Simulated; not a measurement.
Crystals of one space group, with the same sites and like axis ratios (R-3m), relaxed and computed with DFT-PBE with PAW potentials.

```
crystal  a (Å)  V (Å³/atom)  ΔH_f (eV/atom)
-------  -----  -----------  --------------
IrRhN2   2.929        11.63            0.71
PtRhN2   2.942        11.64            0.58
IrPdN2   3.060        12.29            0.68
IrPtN2       …            …               …
```

### Question
Fill in the missing entries.

### Answer

- IrPtN2, a (Å): 2.985
- IrPtN2, V (Å³/atom): 11.99
- IrPtN2, ΔH_f (eV/atom): 0.63

Typed or built starts, not in the databases checked: IrRhN2, R-3m (Ir on 3b, Rh on 3a, N on 6c); PtRhN2, R-3m (Rh on 3b, Pt on 3a, N on 6c); IrPdN2, R-3m (Ir on 3b, Pd on 3a, N on 6c); IrPtN2, R-3m (Ir on 3b, Pt on 3a, N on 6c). Began spin-polarised and lost the moments: IrRhN2, R-3m (Ir on 3b, Rh on 3a, N on 6c); PtRhN2, R-3m (Rh on 3b, Pt on 3a, N on 6c); IrPdN2, R-3m (Ir on 3b, Pd on 3a, N on 6c); IrPtN2, R-3m (Ir on 3b, Pt on 3a, N on 6c). All cells were relaxed under the symmetry of their starts (and spin orders); stability against distortions was not tested throughout. Spin–orbit coupling is left out wherever it is not named.

Potentials: the earlier of the program's two PAW sets.

Formation energies count from the lowest solids of the elements computed at the same level, not from gases.
